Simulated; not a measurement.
HgS (zinc blende): values from a third-order Birch-Murnaghan fit to a volume scan beside measured ones. Computed values: r2SCAN (plane waves to 500 eV, PAW, scalar-relativistic). At this level the bands of HgS touch or barely overlap. HgS was relaxed with its symmetry unable to fall. Spin-orbit coupling is left out, though Hg is heavy.

```tsv
quantity	reference	kind	r2SCAN	difference
Lattice constant a (Å)	5.841	measured, room temperature or unstated	5.928	+1.5 %
```

References as given in: Cardona, M., Kremer, R. K., Lauck, R. et al., (2009), arXiv:0908.2634. Values not taken to low temperature hold thermal and zero-point shifts that a static calculation lacks, so small differences there are no errors of the method.

(Under strain, the slope of the energy per volume gives the stress and its curvature an elastic modulus.)
